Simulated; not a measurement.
Values for one crystal, relaxed and computed with PBE in a plane-wave PAW code; other levels are named.

| Property | Value |
|---|---|
| Volume per atom | 8.76 Å³ |
| Band gap | 5.85 eV (direct) |
| Valence-band maximum | at Γ |
| Formation energy from the elements (no fitted shifts) | -2963 meV/atom |
| Conduction-band minimum | at Γ |

Pick the material that matches.
A) Al2O3, corundum
B) BN, zinc blende
C) BN, P6_3mc (B on 2a, B on 2b, N on 2a, N on 2b)
D) BeTe, zinc blende

A, Al2O3, corundum

Space group R-3c (corundum). The PBE relaxation kept the symmetry of its start. The references are the lowest solids computed at this level, not always the standard phases (solids in place of the gases).

Potentials: the later of the program's two PAW sets.
